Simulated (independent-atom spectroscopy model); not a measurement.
Simulated: angle-resolved photoelectron peak ratio of a uniform film on a substrate, with effective attenuation lengths from TPP-2M inelastic mean free paths (nominal band gaps) corrected for elastic scattering by the single-scattering albedo, Dirac-Hartree-Slater cross sections, magic-angle geometry in the dipole approximation. Angles are from the surface normal. Film MoS₂ (4.93 g/cm³) on SiO₂ (2.2 g/cm³), photon energy 1253.6 eV, peaks Mo 3d5/2 (film) and O 1s (substrate).

Attenuation lengths: 1.69 nm for the film peak in the film, 1.26 nm for the substrate peak in the film and 2.05 nm in the substrate.

Q: The model is R = R∞·[1 − exp(−d/(L_f cos θ))]/exp(−d/(L_s cos θ)), with L_f and L_s the lengths of the film and substrate peaks in the film, and R∞ = 0.6936 the ratio of the two bulk signals. How thick is the film?

```
emission angle (°)  film/substrate ratio
                 0                  19.3
                10                  20.4
                20                  24.4
                30                  33.7
                40                  57.3
                45                  83.7
                50                   137
                55                   261
```

A: d = 4.3 nm. At normal emission 1 − exp(−d/L_f) = 0.921 and exp(−d/L_s) = 0.0331, which gives R ≈ 19.3.
